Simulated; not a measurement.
This cell of ZrN (rock salt) is off equilibrium:

```yaml
crystal:
  lattice:
    - [0.00000, 2.40939, 2.40939]
    - [2.40939, 0.00000, 2.40939]
    - [2.40939, 2.40939, 0.00000]
  atoms:
    - { symbol: N, position: [0.00000, 0.00000, 0.00000] }
    - { symbol: Zr, position: [0.50000, 0.50000, 0.50000] }
```

These are r2SCAN (plane waves to 500 eV, PAW, scalar-relativistic) values and carry that method's errors. k mesh 18×18×18 (Γ-centred), Fermi-Dirac smearing 0.05 eV. The energy includes the smearing's −TS. Compression counts positive. ZrN is run without spin polarisation. ZrN was relaxed with its symmetry unable to fall.

Q: What is the stress tensor (GPa)?

A: 
```
  -28.3      0.0      0.0
    0.0    -28.3      0.0
    0.0      0.0    -28.3
```
The pressure, a third of the trace, is -28.3 GPa.

Q: It is the relaxed cell scaled evenly to V/V₀ = 1.160, atoms relaxed where free. What is its energy relative to the relaxed cell?

A: 195 meV/atom.

(A scan under strain: stresses follow from slopes of the energy per volume, elastic moduli from its curvatures.)
